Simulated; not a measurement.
WSe2:
```
WSe2
1.0
    3.30558     0.00000     0.00000
    0.00000     5.94988     0.00000
    0.00000     0.00000    34.00000
W Se
2 4
Direct
  0.25000   0.81050   0.50251
  0.75000   0.18950   0.49749
  0.75000   0.91623   0.55564
  0.25000   0.42321   0.54125
  0.25000   0.08377   0.44436
  0.75000   0.57679   0.45875
```
The layer is periodic in x and y and isolated along z.

Relaxed with PBE.

Decompose the optical modes at Γ and say which are infrared and Raman allowed.

Point group 2/m: 6Ag + 2Au + 3Bg + 4Bu. Infrared: Au, Bu. Raman: Ag, Bg.

Assign frequencies (DFPT, plane-wave PAW PBE).

Ag 100, Bg 104, Bg 138, Au 143, Ag 148, Bu 160, Bu 165, Ag 170, Au 178, Bg 181, Ag 207, Bu 209, Ag 228, Ag 252, Bu 293 cm⁻¹.

Space group P2_1/m (1T′-type). The layer was typed in or built on a layer type; whether it exists free-standing was not checked. The PBE relaxation kept the symmetry of its start; whether a distortion lowers the energy is not shown. The run is not spin-polarised. As this level gives no gap, phonon frequencies hold no LO–TO term and depend on the k-mesh and smearing (Fermi–Dirac, 0.1 eV here). Scalar-relativistic: spin–orbit coupling is off unless named, which matters more the heavier the elements.

Potentials: the later of the program's two PAW sets.
